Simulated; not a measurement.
# Energy ranking of ErAlS2 structures

The calculation used an electronic-structure code, DFT PBE, scalar-relativistic, plane waves, PAW, and for the lanthanide a 4f-in-core norm-conserving potential. Settings: cutoff 770 eV, Γ-centred meshes spaced at most about 0.3 Å⁻¹, and about 0.25 Å⁻¹ or finer for metals (2π included), Gaussian smearing. No spin polarisation.

Formation energies are uncorrected and refer to the elements' standard structures at the same level.

Temperature and zero-point effects are left out. Only the structures computed here compete, so a lower one can exist. The reference form of S is held partly by dispersion forces, which this level lacks.

Invented guesses were relaxed alike, and ends that match in structure were merged. ΔE counts from the first row. Coordination counts S atoms around Al and Er (those within 1.25 times the shortest such distance or 1.15 times the sum of covalent radii, 1.27 where that leaves under three; a plus sign parts nearer from farther groups; the shortest distance is added where it exceeds 1.18 times the sum of covalent radii). The ends were matched against large subsets of the Crystallography Open Database and the Materials Project, so a missing match doesn't prove that a structure is unreported.

```csv
#,reached from,type and space group,atoms,Å³/atom,coordination,ΔE (meV/atom),gap on mesh (eV),in databases
1,GdNiC2 type (Amm2),Amm2 (No. 38),4,19.7,"Er 4+4, Al 4",0,0.00,no match
2,Co2SbTe type (P-6m2),P-6m2 (No. 187),4,22.2,"Er 6, Al 6 from 2.9 Å",12,0.00,no match
3,MgZnS2 type (P-4m2),P-4m2 (No. 115),4,22.9,"Er 4, Al 4",132,0.00,no match
4,random cell,P4/mmm (No. 123),4,23.9,"Er 4, Al 4",282,0.00,no match
5,random cell,P6/mmm (No. 191),4,30.9,"Er 2, Al 2",933,0.00,no match
```

The lowest: Space group Amm2 (No. 38), orthorhombic, a = 3.448 Å, b = 6.836 Å, c = 6.669 Å. Er has 4 S at 2.77 Å, 4 S at 3.18 Å and 2 Al at 3.31 Å; Al is surrounded by 4 S at 2.37–2.41 Å and 2 Er at 3.31 Å; S is surrounded by 2 Al at 2.37–2.41 Å, 2 Er at 2.77 Å and 2 Er at 3.18 Å. Its energy over the elements is −1.10 eV/atom. It lies below the elements, which doesn't yet make it stable against other compounds or structures. An observed structure of this formula, if there is one, may be missing.

```
CELL_PARAMETERS angstrom
3.44848 0.00000 0.00000
0.00000 3.41809 3.33445
0.00000 -3.41809 3.33445
ATOMIC_POSITIONS crystal
Er 0.00000 0.00049 0.00049
Al 0.50000 0.57715 0.57715
S 0.50000 0.55605 0.08131
S 0.50000 0.08131 0.55605
```

The second: Space group P-6m2 (No. 187), hexagonal, a = 3.743 Å, c = 7.333 Å. Around Er lie 6 S at 2.73 Å; around Al lie 6 S at 2.94 Å; S has 3 Er at 2.73 Å and 3 Al at 2.94 Å. Counting S atoms around Al and Er, the first has Er 4+4, Al 4 and the second has Er 6, Al 6 from 2.9 Å. Cells relaxed within their symmetry can be saddle points.

```xyz
4
Lattice="3.7429 0.0000 0.0000 -1.8715 3.2415 0.0000 0.0000 0.0000 7.3331" Properties=species:S:1:pos:R:3 pbc="T T T"
Er    0.0000    0.0000    0.0000
Al    0.0000    2.1610    3.6665
S     1.8715    1.0805    5.6646
S     1.8715    1.0805    1.6685
```

Some candidate types were left out of the draw beforehand, so a known form may be missing.

The lanthanide is trivalent by construction, without f bands, f moments or other valences. The reference runs of the other elements, and any phases without the lanthanide, used 420 eV, which shifts energies against them by under 10 meV/atom. The lanthanide's reference is the lowest of its hcp, dhcp and fcc cells.
